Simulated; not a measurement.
Calculated with an electronic-structure code: CsHg₂, relaxation

input.yaml:

```yaml
crystal:
  lattice:
    - [0.0, 4.810318, 4.810318]
    - [4.810318, 0.0, 4.810318]
    - [4.810318, 4.810318, 0.0]
  atoms:
    - { symbol: Cs, position: [0.0, 0.0, 0.0] }
    - { symbol: Cs, position: [0.25, 0.25, 0.25] }
    - { symbol: Hg, position: [0.625, 0.625, 0.625] }
    - { symbol: Hg, position: [0.125, 0.625, 0.625] }
    - { symbol: Hg, position: [0.625, 0.625, 0.125] }
    - { symbol: Hg, position: [0.625, 0.125, 0.625] }
  symmetry: { tolerance: 0.0003 }
kpoints:
  mp_grid: { grid: [6, 6, 6], shift: [0, 0, 0] }
magnetization:
  spin_polarized: false
scf:
  occupations: { method: gaussian, width: 0.0172 }
  lower_state_search: "off"
hamiltonian:
  pseudopotentials: { kind: paw }
  xc: r2scan
basis:
  ecutwfc: 500
  fft_grid_basis: typed
relax:
  max_steps: 60
  cell: { p_target: 0.0 }
output:
  forces: true
  stress: true
  eigenvalues: true
  bader: true
  populations: true
  elf: true
  write_potential: true
  volumetric_format: npy
  dos:
    e_range: [-12, 8]
    de: 0.05
    projected: { site_lists: { Cs: [Cs], Hg: [Hg] } }
checkpoint:
  read: saved_state
```

Run with:

```bash
dft run input.yaml --threads 2 --pin off --max-ram 2560MiB --backend cpu --events-out ev --progress --plain --runs-dir out
```

Origin of the cell: a known structure type with other elements, at an estimated volume, so it need not be a known compound.

The saved state is a converged single point of the same cell.

Steps («new basis» is an SCF on plane waves selected anew at the same cell):

| step | ΔF (meV/atom) | max force component (eV/Å) | P (GPa) | volume (Å³) | SCF iterations | step was |
| --- | --- | --- | --- | --- | --- | --- |
| 1 | 0.0 | 0.000 | -0.44 | 222.61 | 7 | accepted |
| 2 | -1.1 | 0.000 | -0.28 | 219.84 | 6 | accepted |
| 3 | -1.9 | 0.000 | 0.02 | 215.31 | 7 | accepted |
| 4 | -1.7 | 0.000 | 0.02 | 215.31 | 7 | new basis |

Step 1, with forces in eV/Å:

```xyz
6
Lattice="0.000 4.810 4.810 4.810 0.000 4.810 4.810 4.810 0.000" Properties=species:S:1:pos:R:3:forces:R:3 pbc="T T T" step=1
Cs    0.000    0.000    0.000    0.000    0.000    0.000
Cs    2.405    2.405    2.405    0.000    0.000    0.000
Hg    6.013    6.013    6.013    0.000    0.000    0.000
Hg    6.013    3.608    3.608    0.000    0.000    0.000
Hg    3.608    3.608    6.013    0.000    0.000    0.000
Hg    3.608    6.013    3.608    0.000    0.000    0.000
```

Step 2, with forces in eV/Å:

```xyz
6
Lattice="0.000 4.790 4.790 4.790 0.000 4.790 4.790 4.790 0.000" Properties=species:S:1:pos:R:3:forces:R:3 pbc="T T T" step=2
Cs    0.000    0.000    0.000    0.000    0.000    0.000
Cs    2.395    2.395    2.395    0.000    0.000    0.000
Hg    5.988    5.988    5.988    0.000    0.000    0.000
Hg    5.988    3.593    3.593    0.000    0.000    0.000
Hg    3.593    3.593    5.988    0.000    0.000    0.000
Hg    3.593    5.988    3.593    0.000    0.000    0.000
```

Step 4, with forces in eV/Å:

```xyz
6
Lattice="0.000 4.757 4.757 4.757 0.000 4.757 4.757 4.757 0.000" Properties=species:S:1:pos:R:3:forces:R:3 pbc="T T T" step=4
Cs    0.000    0.000    0.000    0.000    0.000    0.000
Cs    2.379    2.379    2.379    0.000    0.000    0.000
Hg    5.946    5.946    5.946    0.000    0.000    0.000
Hg    5.946    3.568    3.568    0.000    0.000    0.000
Hg    3.568    3.568    5.946    0.000    0.000    0.000
Hg    3.568    5.946    3.568    0.000    0.000    0.000
```

- Free energy lowered by: 1.7 meV/atom
- Volume change: -3.28 %
- Final pressure: 0.02 GPa
- Relaxation steps listed: 4
- Formation energy (elements under the same functional, gases as molecules, uncorrected): -0.242 eV/atom
- Gap on the mesh: none (metal)

Caveats: no spin-orbit coupling, though heavy elements are present; the relaxation held the start's symmetry, so the end may be a saddle point.

Time: 83 s on 2 threads of Arm Neoverse V1, on a shared host, peak memory 1.1 GiB, from a saved density.
